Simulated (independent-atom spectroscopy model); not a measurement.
## Microprobe k-ratios of K₃Sb

Material: K₃Sb, density 2.362 g/cm³ (from a cell in the Crystallography Open Database). Simulated microprobe data: single-scattering Monte Carlo (8000 tracks, Dirac elastic cross sections, Joy-Luo stopping), k-ratios against notional pure-element standards, absorption on the way out, no fluorescence or Coster-Kronig feeding. H to Be give no line.

Beam 10 keV at normal incidence, take-off angle 40°.

```
 line  mass share (%)  k-ratio  k / mass fraction  escaping fraction  mean depth (nm)
 K Kα            49.1    0.545               1.11               0.96              320
Sb Lα            50.9    0.447               0.88               0.97              300
```

Run: 0.42 s of CPU time on 1 thread of Intel(R) Xeon(R) Processor @ 2.60GHz (shared host), peak memory 0.87 GiB. The time includes the standards where they had not yet been cached.
